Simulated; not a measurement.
**Question.** Each is relaxed and computed with PBEsol (plane waves, PAW). Which is the only one with a gap?
A. SrGa2H2, P-3m1 (Ga on 2d, H on 2d, Sr on 1a)
B. BaGaSnH, P3m1 (Ba on 1b, Ga on 1a, Sn on 1c, H on 1a)
C. SnGe, Pmma (Ge on 2e, Sn on 2f)
D. GaAs, CsCl type

**Answer.** B, BaGaSnH, P3m1 (Ba on 1b, Ga on 1a, Sn on 1c, H on 1a). BaGaSnH: gap 0.32 eV (direct); SrGa2H2: metal; SnGe: metal; GaAs: metal. Constructed cells (a structure type filled with these elements, in neither database checked): GaAs, CsCl type. Typed or built starts, not in the databases checked: SnGe, Pmma (Ge on 2e, Sn on 2f). Not the usual ambient phase: GaAs, CsCl type. Standing as an ambient phase not checked: BaGaSnH, P3m1 (Ba on 1b, Ga on 1a, Sn on 1c, H on 1a); SrGa2H2, P-3m1 (Ga on 2d, H on 2d, Sr on 1a). Unstable at this level: GaAs, CsCl type. All cells were relaxed under the symmetry of their starts (and spin orders); stability against distortions was not tested throughout. Scalar-relativistic: spin–orbit coupling is off unless named, which matters more the heavier the elements.

Potentials: the later of the program's two PAW sets.
